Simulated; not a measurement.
## From formation energies to a reaction energy: TaMn

These are results of an electronic-structure code, DFT PBE, scalar-relativistic, plane waves, PAW, not measurements. Settings: cutoff 420 eV, Γ-centred meshes spaced at most about 0.3 Å⁻¹, and about 0.25 Å⁻¹ or finer for metals (2π included), Gaussian smearing. Spin is collinear in cells that carry moments; the others ran without spin or lost their moments.

Energies over the elements count from the elements' standard structures at the same level, with no fitted energy shifts.

All energies are static (0 K, no zero-point motion). These runs have no spin–orbit coupling, which can matter for Ta. Another magnetic order may lie lower.

A trial structure of TaMn (reached from: HfSc type (P-6m2); relaxed: space group P-6m2 (No. 187), a = 2.852 Å, c = 4.584 Å) has a formation energy of 0.343 eV/atom. At its composition the lowest mixture among the elements and 1 reference phase computed alike (others may be missing) consists of these:

| phase | source | ΔE_f (eV/atom) |
| --- | --- | --- |
| Ta (solid) | element | -0.001 |
| TaMn2 (P6_3/mmc) | Materials Project | -0.214 |

The lowest database cell of Ta (-0.001) lies slightly below the reference, hence the non-zero entry.

**Question.** Write the balanced decomposition and find its energy per atom, per formula unit and per mole of formula units.

**Answer.** Balancing Ta and Mn gives 2 TaMn → Ta + TaMn2. The left side holds 4 atoms, and the products take 1/4 (Ta) and 3/4 (TaMn2) of them. The mixture therefore lies at 1/4 × (-0.001) + 3/4 × (-0.214) = -0.161 eV/atom. The reaction energy is -0.161 − (0.343) = -0.504 eV/atom. Times 2 atoms that is -1.008 eV per TaMn, and times 96.485 it is -97 kJ per mole of TaMn. Decomposition is downhill, so the trial structure is unstable against this mixture.
